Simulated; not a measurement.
## BiPt: computed property card

BiPt:
```
CELL_PARAMETERS angstrom
      4.37942     0.00000     0.00000
     -2.18971     3.79269     0.00000
      0.00000     0.00000     5.53897
ATOMIC_POSITIONS crystal
  Bi 0.33333 0.66667 0.25000
  Bi 0.66667 0.33333 0.75000
  Pt 0.00000 0.00000 0.50000
  Pt 0.00000 0.00000 0.00000
```

Space group P6_3/mmc (No. 194), NiAs type; conventional cell a = 4.379 Å, b = 4.379 Å, c = 5.539 Å, α = 90.00°, β = 90.00°, γ = 120.00°.

Method: plane-wave PAW r²SCAN. Structure relaxed to zero pressure with the same functional. Other levels are named where they apply.

**Cell and energy**

Volume per atom: 23.00 Å³
Density: 14.59 g/cm³
Formation energy from the elements (no fitted shifts): -0.28 eV/atom

**Electronic structure**

- Electronic character = metallic (no gap)
- Density of states at the Fermi level = 0.47 states/eV per atom (mean over ±0.08 eV)
- Gap with spin–orbit coupling = none (metallic)

**Mechanics**

- Bulk modulus (Birch–Murnaghan fit) = 119 GPa
- Pressure derivative B′ = 5.1
- Elastic constants (relaxed ions, GPa) = C11 = 152, C12 = 104, C13 = 87.6, C33 = 212, C44 = 32.3
- Mechanical stability = stable (all eigenvalues of C positive)
- Hill bulk and shear moduli = 119 and 32.2 GPa
- Young's modulus = 88.5 GPa
- Poisson's ratio = 0.38
- Debye temperature from the elastic constants = 175 K

**Phonons**

Highest zone-centre frequency: 20.4 meV
Zone-centre stability: no imaginary mode at Γ

**Charges**

- Bader charges: Bi +0.70, Pt -0.70 e

The workflow started from a Materials Project entry (that database holds measured and hypothetical structures alike); the Crystallography Open Database files this formula in space group No. 194, but the cells were not matched. Whether it is the stable phase at ambient conditions was not checked. Symmetry was held in the r²SCAN relaxation. The run is not spin-polarised. As this level gives no gap, shear constants depend on the k-mesh and smearing (Fermi–Dirac, 0.1 eV here). As this level gives no gap, phonon frequencies hold no LO–TO term and depend on the k-mesh and smearing (Fermi–Dirac, 0.1 eV here). Axis ratios of metals converge slowly with the k-mesh, so a and c are less sure than the volume. The references are the lowest solids computed at this level, not always the standard phases. Spin–orbit coupling is left out wherever it is not named.

Potentials: the later of the program's two PAW sets.
